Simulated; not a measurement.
# How far is this ScAl₄N from the hull?

These are results of an electronic-structure code, DFT PBE, scalar-relativistic, plane waves, PAW, not measurements. All cells share a 420 eV cutoff and Γ-centred k meshes spaced at most about 0.3 Å⁻¹ (about 0.25 or finer for metals, 2π included). No spin polarisation.

Formation energies are uncorrected and refer to the elements' standard structures at the same level (N₂ as a molecule).

These are static total energies at zero pressure.

The competitors are the elements and 12 reference phases of this chemical system (from databases or known types, among them AlN, Sc2Al, Sc3Al, Sc3AlN, Sc3AlN4, ScAl, ScAl2, ScAl3), relaxed at the same level; some compounds that the Crystallography Open Database lists aren't among them, so the margin is a lower bound.

The candidate was reached from: SmCu4Pd type (R3m).

```
Sc Al N
1.0
     2.68105    1.54790    3.96750
    -2.68105    1.54790    3.96750
     0.00000   -3.09581    3.96750
Sc Al N
1 4 1
Direct
  0.00245 0.00245 0.00245
  0.39299 0.88552 0.39299
  0.39299 0.39299 0.88552
  0.88552 0.39299 0.39299
  0.75910 0.75910 0.75910
  0.31695 0.31695 0.31695
```

Question: Into what would it decompose?

Answer: Its formation energy is -0.010 eV/atom. The lowest competing mixture at this composition is this:

```
phase       space group             source  share of atoms  ΔE_f (eV/atom)
  AlN  P6_3mc (No. 186)                COD          0.3333          -1.368
ScAl3   Pm-3m (No. 221)  Materials Project          0.6667          -0.453
```

The mixture lies at -0.758 eV/atom, and the candidate lies at least 0.75 eV/atom above it. The candidate matches no cell in the subsets of the Crystallography Open Database and the Materials Project at hand. A phase this far over the hull is unlikely to be made.
